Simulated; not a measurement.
MgTe2 in space group Pa-3 (No. 205; Mg on 4a, Te on 8c), PBE (plane waves, PAW), all energies at zero smearing, with the estimated change up to a 700 eV cutoff added, with one set of potentials and settings (totals compare only within such a set). Cell of 12 atoms (4 Mg, 8 Te): -63542.625 eV.

```tsv
element	reference phase	E (eV/atom)
Mg	P6_3/mmc, 2 atoms in the cell	-1923.8027
Te	P3_221, 3 atoms in the cell	-6980.0553
```

Formation energy per atom, worked out: (-63542.625 − 4×(-1923.8027) − 8×(-6980.0553))/12 = -0.581 eV/atom (-56 kJ per mol of atoms), at 0 K, without zero-point energy or fitted corrections.

The workflow started from a Materials Project entry (that database holds measured and hypothetical structures alike); the Crystallography Open Database files this formula in space group No. 205, but the cells were not matched. Whether it is the stable phase at ambient conditions was not checked. The cell was relaxed with PBE under the symmetry of its start; its stability against distortions is not shown here. The references are the lowest solids computed at this level, not always the standard phases. Spin–orbit coupling is left out wherever it is not named.

Potentials: the earlier of the program's two PAW sets.
